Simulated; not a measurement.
## Ba, first-principles data

Ba:
```
Ba
1.0
    3.44634    -2.44633     0.00000
    3.44634     2.44633     0.00000
    0.00000     0.00000     6.90187
Ba
2
Direct
  0.74993   0.25007   0.25000
  0.25007   0.74993   0.75000
```

Space group I4/mmm (No. 139), nearly bcc (W type); conventional cell a = 4.877 Å, b = 4.877 Å, c = 4.893 Å, α = 90.00°, β = 90.00°, γ = 90.00°.

Method: the unnamed program at the PBEsol level (PAW). Geometry: relaxed at this level of theory. Other levels are named where they apply.

Cell and energy:

```
Property              Value
---------------  ----------
Volume per atom    58.19 Å³
Density          3.92 g/cm³
```

Electronic structure:

```
Property                                                                    Value
------------------------------------  -------------------------------------------
Electronic character                                            metallic (no gap)
Density of states at the Fermi level  1.2 states/eV per atom (mean over ±0.08 eV)
Gap with spin–orbit coupling                                      none (metallic)
```

Mechanics:

```
Quantity                              Value
----------------------------------  -------
Bulk modulus (Birch–Murnaghan fit)  9.3 GPa
Pressure derivative B′                  2.7
```

Phonons:

```
Item                                           Result
-----------------------------  ----------------------
Highest zone-centre frequency                 9.7 meV
Zone-centre stability          no imaginary mode at Γ
```

The cell lies within 0.08 Å of space group Im-3m (bcc (W type)), so the lower symmetry may be a remainder of the relaxation. The cell was relaxed with PBEsol under the symmetry of its start. As this level gives no gap, phonon frequencies hold no LO–TO term and depend on the k-mesh and smearing (Fermi–Dirac, 0.1 eV here). The zone-centre phonons are those of the two-atom cell printed above. The primitive cell of bcc holds one atom and has no optical modes, so the highest frequency here is a zone-boundary mode (point N of bcc) folded to Γ. Axis ratios of metals converge slowly with the k-mesh, so a and c are less sure than the volume. Spin–orbit coupling is left out wherever it is not named.

Potentials: the earlier of the program's two PAW sets. The files were generated under PBE; for other functionals the program regenerates the frozen cores, and for LDA and PBEsol the local potential too.
